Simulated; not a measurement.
## RaS in the zincblende structure

Computed with an electronic-structure code (plane waves, PAW, 600 eV cutoff): r²SCAN, scalar-relativistic, no spin polarisation, Γ-centred 6×6×6 mesh, 0.05 eV Gaussian smearing. The datasets are the program's generated set soft_2.

```
Ra S
1.0
     0.00000    3.62207    3.62207
     3.62207    0.00000    3.62207
     3.62207    3.62207    0.00000
Ra S
1 1
Direct
  0.00000 0.00000 0.00000
  0.25000 0.25000 0.25000
```

This is a trial structure: the heavier alkaline earths' oxides and chalcogenides take the rock-salt structure.

Elastic constants come from the stress of slightly strained cells with relaxed atoms, in GPa, Voigt order xx, yy, zz, yz, xz, xy in the Cartesian frame of the vectors above.

Problem. Give the elastic tensor.

Solution. 
```
28.0 25.8 25.8  0.0  0.0  0.0
25.8 28.0 25.8  0.0  0.0  0.0
25.8 25.8 28.0  0.0  0.0  0.0
 0.0  0.0  0.0  6.2  0.0  0.0
 0.0  0.0  0.0  0.0  6.2  0.0
 0.0  0.0  0.0  0.0  0.0  6.2
```

Problem. Is the crystal mechanically stable, and what are its polycrystalline moduli?

Solution. Stable against homogeneous strain: the smallest eigenvalue of the tensor is 2.2 GPa. Hill averages: K = 27 GPa, G = 3.2 GPa, E = 9.1 GPa, ν = 0.44.

For a cubic crystal three numbers say it all: C11 = 28.0, C12 = 25.8, C44 = 6.2 GPa. K = (C11 + 2C12)/3 = 26.5 GPa. The two shear moduli are C44 and C′ = (C11 − C12)/2 = 1.1 GPa, so Zener's ratio C44/C′ is 5.53: the crystal is stiffest along ⟨111⟩ and softest along ⟨100⟩. The Cauchy pressure C12 − C44 is 20 GPa; pair forces would make it zero if every atom sat on a centre of inversion, which isn't so here, so internal relaxation also enters.

The equation of state, an independent route, gives B0 = 27 GPa, against 27 GPa here.

Cost: 87 s on 2 threads of Arm Neoverse V2, on a shared host, peak memory 0.98 GiB.

No spin–orbit coupling, a notable omission for heavy elements.
